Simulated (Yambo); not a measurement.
Yambo run on SiO2 (space group Cc, No. 9). The wavefunctions are norm-conserving PBEsol (Quantum ESPRESSO, 84 Ry, scalar-relativistic) ones on a 2×2×1 mesh (32 occupied bands); a = b = 5.0142 Å, c = 8.3200 Å, α = β = 90.83°, γ = 119.60°.

Yambo input:

```
rim_cut
gw0
dyson
el_el_corr
HF_and_locXC
ppa
em1d
RandQpts= 1000000
RandGvec= 1 Ry
EXXRLvcs= 84 Ry
VXCRLvcs= 336 Ry
Chimod= "HARTREE"
% BndsRnXp
 1 | 262 |
%
NGsBlkXp= 7 Ry
% LongDrXp
 1.0 | 1.0 | 1.0 |
%
PPAPntXp= 27.2114 eV
% GbndRnge
 1 | 101 |
%
GTermKind= "none"
DysSolver= "n"
ExtendOut
% QPkrange
 1 | 1 | 32 | 33 |
%
```

k points by index: 1 = Γ.

The o-*.qp file then holds:

```
#    K-point    Band    Eo [eV]    E [eV]    E-Eo [eV]    Vxc [eV]    Vnlxc [eV]    Sc|Eo [eV]    Sc|E [eV]    dSc/dw|Eo [eV]    Re(Z)    Im(Z)
#
    1    32    0.000000    -1.190057    -1.190057    -19.87636    -25.74329    4.431884    4.676870    -5.601270    0.829294    -0.995999E-3
    1    33    5.731841    7.105079    1.373238    -9.366823    -5.249811    -2.568204    -2.743775    -3.478849    0.886646    -0.712141E-3
```
(The two width columns are left out.) Convergence of these settings isn't established.

Geometry of the Materials Project entry, not relaxed at this level.

This is not the ordinary phase of the substance.
